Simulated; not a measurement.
Geometry optimisation: input, command and trajectory.

```yaml
crystal:
  lattice:
    - [5.229574234, 0.0, 0.0]
    - [0.0, -4.4305072258, 4.5876196643]
    - [0.0, -4.4305072258, -4.5876196643]
  atoms:
    - { symbol: Ti, position: [0.25, 0.5, 0.0] }
    - { symbol: Ti, position: [0.75, 0.0, 0.5] }
    - { symbol: Ti, position: [0.0, 0.5, 0.5] }
    - { symbol: Ti, position: [0.5, 1.0, 0.0] }
    - { symbol: Sn, position: [0.75, 0.6708338727, 0.1708338727] }
    - { symbol: Sn, position: [0.25, 0.1708338727, 0.6708338727] }
    - { symbol: Sn, position: [0.75, 0.3291661273, 0.8291661273] }
    - { symbol: Si, position: [0.25, 0.8291661273, 0.3291661273] }
    - { symbol: Sn, position: [1.0, 0.8291661273, 0.8291661273] }
    - { symbol: Sn, position: [0.5, 0.3291661273, 0.3291661273] }
    - { symbol: Si, position: [0.0, 0.1708338727, 0.1708338727] }
    - { symbol: Si, position: [0.5, 0.6708338727, 0.6708338727] }
basis:
  ecutwfc: 420
kpoints:
  mp_grid: { grid: [8, 6, 6] }
hamiltonian:
  xc: pbesol
scf:
  occupations: { method: gaussian, width: 0.1 }
output:
  forces: true
  stress: true
  eigenvalues: true
relax:
  adjacent_minimum: "off"
  f_tol: 0.015
  max_steps: 60
  cell: { stress_tol: 0.15 }
```

```bash
dft run input.yaml --threads 2 --pin off --max-ram 5120MiB --backend cpu --events-out ev --progress --plain --runs-dir out
```

These are results of an electronic-structure code, DFT PBEsol, scalar-relativistic, plane waves, PAW, not measurements.

Of 7 frames 6 are shown, positions in Å and forces in eV/Å; the SCF threshold varies from step to step. Steps run on the plane waves of an earlier cell, with a Pulay correction in the pressure. The basis is chosen afresh for the last frame, the zero of the energies, and at times for earlier ones too; energy and pressure step there, also at an unchanged geometry.

```xyz
12
Lattice="5.2296 0.0000 0.0000 0.0000 -4.4305 4.5876 0.0000 -4.4305 -4.5876" Properties=species:S:1:pos:R:3:forces:R:3 pbc="T T T" step=1 free_energy_over_end_meV_per_atom=25.11 pressure_GPa=1.95
Ti    1.3074   -2.2153    2.2938    0.0000   -0.0945    0.0000
Ti    3.9222   -2.2153   -2.2938    0.0000    0.8345    0.0000
Ti    0.0000   -4.4305    0.0000    0.4769   -0.0478    0.8493
Ti    2.6148   -4.4305    4.5876   -0.4769   -0.0478   -0.8493
Sn    3.9222   -3.7290    2.2938    0.0000   -0.7778    0.0000
Sn    1.3074   -3.7290   -2.2938    0.0000    0.3412    0.0000
Sn    3.9222   -5.1320   -2.2938    0.0000   -0.3521    0.0000
Si    1.3074   -5.1320    2.2938    0.0000   -0.0706    0.0000
Sn    5.2296   -7.3473    0.0000    0.1176    0.2190    0.0064
Sn    2.6148   -2.9167    0.0000   -0.1176    0.2190   -0.0064
Si    0.0000   -1.5138    0.0000    0.3283   -0.1115   -0.6091
Si    2.6148   -5.9443    0.0000   -0.3283   -0.1115    0.6091
12
Lattice="5.2599 0.0000 -0.0234 -0.0205 -4.4992 4.6569 0.0205 -4.4992 -4.6569" Properties=species:S:1:pos:R:3:forces:R:3 pbc="T T T" step=2 free_energy_over_end_meV_per_atom=23.20 pressure_GPa=-1.59
Ti    1.3047   -2.2714    2.3226    0.0000   -0.0565    0.0000
Ti    3.9552   -2.0747   -2.3460    0.0000   -1.6884    0.0000
Ti    0.1151   -4.5134    0.1123   -0.1219    0.1735   -0.3858
Ti    2.4944   -4.5134    4.5330    0.1219    0.1735    0.3858
Sn    3.9347   -3.9854    2.3109    0.0000    1.7726    0.0000
Sn    1.3252   -3.6984   -2.3343    0.0000   -0.4507    0.0000
Sn    3.9552   -5.2903   -2.3460    0.0000    0.1531    0.0000
Si    1.3047   -5.2470    2.3226    0.0000    0.2180    0.0000
Sn    5.2390   -7.3911   -0.0267   -0.4423   -0.2912   -0.1421
Sn    2.6508   -2.8920   -0.0084    0.4423   -0.2912    0.1421
Si    0.0838   -1.5573   -0.0953    0.0638    0.1435    0.1141
Si    2.5461   -6.0564    0.0836   -0.0638    0.1435   -0.1141
12
Lattice="5.2430 0.0000 -0.0149 -0.0131 -4.4737 4.6186 0.0131 -4.4737 -4.6186" Properties=species:S:1:pos:R:3:forces:R:3 pbc="T T T" step=3 free_energy_over_end_meV_per_atom=0.96 pressure_GPa=-0.45
Ti    1.3042   -2.2720    2.3056    0.0000   -0.0009    0.0000
Ti    3.9388   -2.1640   -2.3205    0.0000   -0.0002    0.0000
Ti    0.0797   -4.4600    0.0758    0.0637   -0.0836    0.0215
Ti    2.5287   -4.4600    4.5353   -0.0637   -0.0836   -0.0215
Sn    3.9257   -3.8443    2.2981    0.0000   -0.0537    0.0000
Sn    1.3173   -3.7297   -2.3131    0.0000   -0.0678    0.0000
Sn    3.9388   -5.2434   -2.3205    0.0000    0.1046    0.0000
Si    1.3042   -5.1919    2.3056    0.0000    0.0597    0.0000
Sn    5.1971   -7.3848   -0.0173   -0.0165    0.0152    0.0580
Sn    2.6674   -2.9110   -0.0051    0.0165    0.0152   -0.0580
Si    0.0839   -1.5381   -0.0796    0.1148    0.0475   -0.0531
Si    2.5376   -6.0119    0.0722   -0.1148    0.0475    0.0531
12
Lattice="5.2511 0.0000 -0.0291 -0.0256 -4.4562 4.5963 0.0256 -4.4562 -4.5963" Properties=species:S:1:pos:R:3:forces:R:3 pbc="T T T" step=4 free_energy_over_end_meV_per_atom=0.52 pressure_GPa=0.53
Ti    1.3000   -2.2908    2.2908    0.0000    0.0912    0.0000
Ti    3.9511   -2.1494   -2.3200    0.0000   -0.0506    0.0000
Ti    0.0978   -4.4520    0.0872   -0.0353    0.0851   -0.0500
Ti    2.5022   -4.4520    4.4945    0.0353    0.0851    0.0500
Sn    3.9256   -3.8292    2.2763    0.0000   -0.0380    0.0000
Sn    1.3256   -3.7396   -2.3054    0.0000    0.0041    0.0000
Sn    3.9511   -5.2102   -2.3200    0.0000   -0.0334    0.0000
Si    1.3000   -5.1601    2.2908    0.0000    0.0026    0.0000
Sn    5.1852   -7.3478   -0.0217    0.0234   -0.0150   -0.0055
Sn    2.6914   -2.8917   -0.0220   -0.0234   -0.0150    0.0055
Si    0.1234   -1.5195   -0.0900   -0.0172   -0.0580    0.0056
Si    2.5022   -5.9757    0.0754    0.0172   -0.0580   -0.0056
12
Lattice="5.2485 0.0000 -0.0271 -0.0238 -4.4635 4.6072 0.0238 -4.4635 -4.6072" Properties=species:S:1:pos:R:3:forces:R:3 pbc="T T T" step=5 free_energy_over_end_meV_per_atom=0.12 pressure_GPa=0.06
Ti    1.3002   -2.2767    2.2968    0.0000   -0.0129    0.0000
Ti    3.9482   -2.1669   -2.3239    0.0000    0.0149    0.0000
Ti    0.0917   -4.4487    0.0797    0.0055    0.0001   -0.0027
Ti    2.5088   -4.4487    4.5139   -0.0055    0.0001    0.0027
Sn    3.9245   -3.8473    2.2833    0.0000   -0.0004    0.0000
Sn    1.3240   -3.7397   -2.3104    0.0000    0.0062    0.0000
Sn    3.9482   -5.2294   -2.3239    0.0000    0.0220    0.0000
Si    1.3002   -5.1643    2.2968    0.0000    0.0000    0.0000
Sn    5.1899   -7.3590   -0.0245   -0.0290   -0.0103    0.0150
Sn    2.6828   -2.8955   -0.0162    0.0290   -0.0103   -0.0150
Si    0.1214   -1.5296   -0.0896   -0.0299   -0.0046   -0.0052
Si    2.5028   -5.9931    0.0761    0.0299   -0.0046    0.0052
12
Lattice="5.2525 0.0000 -0.0249 -0.0219 -4.4634 4.6064 0.0219 -4.4634 -4.6064" Properties=species:S:1:pos:R:3:forces:R:3 pbc="T T T" step=7 free_energy_over_end_meV_per_atom=0.00 pressure_GPa=0.00
Ti    1.3022   -2.2775    2.2970    0.0000    0.0002    0.0000
Ti    3.9503   -2.1637   -2.3219    0.0000    0.0027    0.0000
Ti    0.0934   -4.4499    0.0799   -0.0024   -0.0016    0.0017
Ti    2.5110   -4.4499    4.5140    0.0024   -0.0016   -0.0017
Sn    3.9285   -3.8449    2.2845    0.0000   -0.0011    0.0000
Sn    1.3241   -3.7375   -2.3094    0.0000   -0.0007    0.0000
Sn    3.9503   -5.2244   -2.3219    0.0000   -0.0011    0.0000
Si    1.3022   -5.1645    2.2970    0.0000    0.0042    0.0000
Sn    5.1915   -7.3611   -0.0213    0.0004    0.0011    0.0000
Sn    2.6873   -2.8977   -0.0161   -0.0004    0.0011    0.0000
Si    0.1169   -1.5316   -0.0897    0.0037   -0.0016    0.0006
Si    2.5093   -5.9950    0.0772   -0.0037   -0.0016   -0.0006
```

Time and hardware: a run of the PBEsol cell relaxation behind this (12 atoms in its input) took 12 min on 2 threads of Arm Neoverse V1, with a peak memory of 1.3 GiB. The host was shared with other jobs. The program was a development build.
